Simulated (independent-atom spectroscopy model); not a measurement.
# KAlCl₄: ion backscattering

Material: KAlCl₄, density 1.848 g/cm³ (from a DFT-relaxed cell). Calculated for a thin film: kinematic factor at the mean atomic weight, Rutherford cross section in the laboratory frame with L'Ecuyer screening, area = atoms × cross section. Energy loss, isotope splitting and nuclear resonances are left out, resolution is ideal, and atoms about as light as the ion give no peak.

Conditions: 2 MeV ⁴He ions, scattering angle 120°.

```csv
energy (keV),assignment,relative intensity,kinematic factor,cross section (b/sr)
1277,Al,14.5,0.6384,0.379
1423,Cl,100.0,0.7115,0.655
1469,K,31.3,0.7347,0.820
```

Problem. How do the shares of the listed intensity compare with the atomic fractions?

Solution. Cl: 68.6 % of the intensity, 66.7 % of the atoms; K: 21.5 % of the intensity, 16.7 % of the atoms; Al: 9.9 % of the intensity, 16.7 % of the atoms. The Rutherford cross section grows roughly as Z².
